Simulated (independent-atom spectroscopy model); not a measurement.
Peak areas are calculated for a homogeneous solid (computed cross sections, dipole angular factors, TPP-2M paths, tabulated binding energies of the elements, no chemical shifts). The TPP-2M gap parameter is set to 0, which shortens the paths if the solid is an insulator. Listed are full shells bound by more than 14 eV, with kinetic energy above 150 eV and area above 1 % of the strongest (a doublet is listed only if both partners pass the cuts on binding and kinetic energy, and then whole if its stronger partner passes 1 %); Auger lines and the 2s levels of N, O and F are left out, and shallow levels are bands in real solids. Conditions: photon energy 1486.7 eV, 90° between source and analyser; density 7.46 g/cm³.

Question: Every element of the compound shows at least one peak. Which elements are present, and in what ratio?

```csv
binding energy (eV),relative intensity
22.6,3.9
28.7,1.9
45.6,2.1
58.9,17.5
59.9,9.0
99.2,6.7
99.8,3.4
101.0,12.1
149.7,13.8
150.5,69.3
284.1,25.1
322.4,11.4
396.0,9.6
778.1,100.0
793.2,50.8
925.1,37.4
1241.1,86.1
1276.9,53.5
```

In this model the signal per atom, relative to the largest, is 1.00 for the peak at 1241.1, 0.581 for the peak at 778.1, 0.0799 for the peak at 149.7.

Answer: TbCo₂Si₂. Assignments: 22.6 Tb 5p3/2, 28.7 Tb 5p1/2, 45.6 Tb 5s, 58.9 Co 3p3/2, 59.9 Co 3p1/2, 99.2 Si 2p3/2, 99.8 Si 2p1/2, 101.0 Co 3s, 149.7 Si 2s, 150.5 Tb 4d, 284.1 Tb 4p3/2, 322.4 Tb 4p1/2, 396.0 Tb 4s, 778.1 Co 2p3/2, 793.2 Co 2p1/2, 925.1 Co 2s, 1241.1 Tb 3d5/2, 1276.9 Tb 3d3/2. Intensity over signal per atom gives Tb 86.1/1.00 ≈ 86, Co 100.0/0.581 ≈ 170, Si 13.8/0.0799 ≈ 170, in the ratio 1 : 2 : 2.
